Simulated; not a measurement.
Mo₂CH₂O₂:
```
CELL_PARAMETERS angstrom
      2.99377     0.00000     0.00000
     -1.49688     2.59268     0.00000
      0.00000     0.00000    41.00000
ATOMIC_POSITIONS crystal
  H  0.00000 0.00000 0.41114
  O  0.00000 0.00000 0.43502
  Mo 0.66667 0.33333 0.47014
  C  0.00000 0.00000 0.50000
  Mo 0.33333 0.66667 0.52986
  O  0.00000 0.00000 0.56498
  H  0.00000 0.00000 0.58886
```
Free-standing layer in the xy plane with vacuum along z and no interaction between images.

Relaxed with PBE.

Problem. All from DFT-PBE with PAW potentials, unless another level is named. Give the electronic character.

Solution. metallic.

Problem. Next, the work function?

Solution. 1.89 eV.

Problem. Give the gap with spin–orbit coupling.

Solution. none.

Space group P-3m1 (M2XT2 MXene (hcp sites)-type). The layer was typed in or built on a layer type; whether it exists free-standing was not checked. The PBE relaxation kept the symmetry of its start; its stability against distortions is not shown here. No spin polarisation was allowed. No Hubbard U is applied. Spin–orbit coupling is left out wherever it is not named.

Potentials: the later of the program's two PAW sets.
